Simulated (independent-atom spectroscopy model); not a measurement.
Simulated survey. Each area is atoms × Dirac-Hartree-Slater cross section × dipole angular factor (unpolarised light) × TPP-2M mean free path, with flat transmission and tabulated elemental binding energies, so there are no chemical shifts. The TPP-2M gap parameter is 1.5 eV. At this photon energy non-dipole terms are ignored and TPP-2M is extrapolated. Listed are full shells bound by more than 14 eV, with kinetic energy above 150 eV and area above 1 % of the strongest (a doublet is listed only if both partners pass the cuts on binding and kinetic energy, and then whole if its stronger partner passes 1 %); Auger lines and the 2s levels of N, O and F are left out, and shallow levels are bands in real solids. Conditions: photon energy 9251.7 eV, 90° between source and analyser; density 5.85 g/cm³.

Task: Every element of the compound shows at least one peak. Which elements are present, and in what ratio?

| binding energy (eV) | relative intensity |
| --- | --- |
| 63.9 | 4.8 |
| 103.3 | 7.8 |
| 109.8 | 3.5 |
| 169.4 | 4.8 |
| 405.2 | 3.1 |
| 411.9 | 2.3 |
| 573.0 | 5.6 |
| 583.4 | 4.1 |
| 618.4 | 17.4 |
| 652.6 | 9.9 |
| 772.0 | 17.0 |
| 820.8 | 24.7 |
| 870.8 | 14.1 |
| 1006.0 | 20.9 |
| 3538.0 | 79.3 |
| 3727.0 | 44.5 |
| 4018.0 | 57.9 |
| 4341.0 | 100.0 |
| 4612.0 | 55.5 |
| 4939.0 | 58.7 |

In this model the signal per atom, relative to the largest, is 0.793 for the peak at 3538.0, 1.00 for the peak at 4341.0.

Result: CdTe. Assignments: 63.9 Cd 4p, 103.3 Te 4p, 109.8 Cd 4s, 169.4 Te 4s, 405.2 Cd 3d5/2, 411.9 Cd 3d3/2, 573.0 Te 3d5/2, 583.4 Te 3d3/2, 618.4 Cd 3p3/2, 652.6 Cd 3p1/2, 772.0 Cd 3s, 820.8 Te 3p3/2, 870.8 Te 3p1/2, 1006.0 Te 3s, 3538.0 Cd 2p3/2, 3727.0 Cd 2p1/2, 4018.0 Cd 2s, 4341.0 Te 2p3/2, 4612.0 Te 2p1/2, 4939.0 Te 2s. Intensity over signal per atom gives Cd 79.3/0.793 ≈ 100, Te 100.0/1.00 ≈ 100, in the ratio 1 : 1.
